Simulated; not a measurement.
**AcS (rocksalt structure)**

The computed numbers are results of r²SCAN, scalar-relativistic (no spin polarisation) in a plane-wave PAW code at 600 eV, Γ-centred 10×10×10 mesh, 0.05 eV Gaussian smearing. The datasets are the program's generated set soft_2.

```
Ac S
1.0
     0.00000    3.05022    3.05022
     3.05022    0.00000    3.05022
     3.05022    3.05022    0.00000
Ac S
1 1
Cartesian
  3.0502 3.0502 3.0502
  0.0000 0.0000 0.0000
```

The cell came from substitution into a structure type; whether the compound takes it is for experiment to say.

Which orbitals carry the states at the Fermi level, and how many states are there?

Within 0.1 eV of it: Ac 6d 77 %, Ac 5f 16 % (shares among the projected shells). The density of states at the Fermi level is about 1.1 states/eV per cell, averaged over 0.3 eV.

Density of states (tetrahedra, averaged over 0.5 eV; states/eV per cell of 2 atoms; energy in eV from the Fermi level; projections on Löwdin-orthogonalised atomic orbitals, summed over sites):

```
    E  total  Ac 6d  S 3p  Ac 5f  Ac 7s  Ac 6p
-6.10   0.73   0.16  0.43   0.02   0.09   0.01
-5.60   1.96   0.34  1.26   0.09   0.20   0.03
-5.10   2.91   0.63  2.05   0.09   0.07   0.05
-4.60   3.39   0.55  2.51   0.14   0.03   0.13
-4.10   3.01   0.31  2.34   0.17   0.00   0.17
-3.60   0.00   0.00  0.00   0.00   0.00   0.00
-3.10   0.00   0.00  0.00   0.00   0.00   0.00
-2.60   0.00   0.00  0.00   0.00   0.00   0.00
-2.10   0.00   0.00  0.00   0.00   0.00   0.00
-1.60   0.22   0.21  0.01   0.01   0.00   0.00
-1.10   0.45   0.38  0.02   0.03   0.00   0.00
-0.60   0.65   0.52  0.03   0.07   0.00   0.00
-0.10   1.00   0.75  0.05   0.15   0.01   0.00
 0.40   1.04   0.71  0.06   0.19   0.02   0.01
 0.90   1.10   0.70  0.05   0.20   0.06   0.01
 1.40   1.36   0.79  0.07   0.27   0.10   0.01
 1.90   1.91   1.10  0.10   0.40   0.14   0.01
 2.40   2.38   1.20  0.15   0.61   0.18   0.01
 2.90   2.73   1.29  0.16   0.87   0.15   0.01
 3.40   3.54   1.42  0.19   1.40   0.22   0.01
 3.90   2.62   0.87  0.12   1.30   0.13   0.01
```

With 27 valence electrons in the calculation's cell and no magnetic order, the bands, two electrons each, can't all be full or empty: band theory demands a metal. A formal count (Ac³⁺, S²⁻) leaves 1 electron a formula unit beyond the anions' closed shells. It goes into the bands above the anion p states, which fits the metal found.

Scalar-relativistic only: spin–orbit splittings of the heavy atoms' levels are missing. Spin polarisation wasn't tried.

The r2SCAN single point behind this (2 atoms in its input) needed 25 s of wall time on 2 threads of Arm Neoverse V1, with a peak memory of 0.74 GiB. Launch command: `dft run input.yaml --threads 2 --pin off --max-ram 3072MiB --backend cpu --events-out ev --progress --plain --runs-dir out`. The host was shared, so the time is rough. The program was a development build.
